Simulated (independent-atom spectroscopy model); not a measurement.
Neutron scattering length density of La₂Ni₂I

Material: La₂Ni₂I, density 6.65 g/cm³ (from a DFT-relaxed cell). Computed from tabulated neutron scattering lengths and cross sections; absorption goes as the wavelength, and magnetic scattering is left out.

Wavelength 2.5 Å.

```
Scattering length density                                : 3.25 × 10⁻⁶ Å⁻²
Critical q                                               : 0.0128 Å⁻¹
Absorption coefficient                                   : 0.353 cm⁻¹
Incoherent coefficient                                   : 0.0995 cm⁻¹
N × coherent cross section (no crystal structure)        : 0.362 cm⁻¹
1/e length, absorption and incoherent                    : 22.1 mm
X-ray scattering length density at Cu Kα (rₑNΣf₁, Henke) : 46.3 × 10⁻⁶ Å⁻²
```
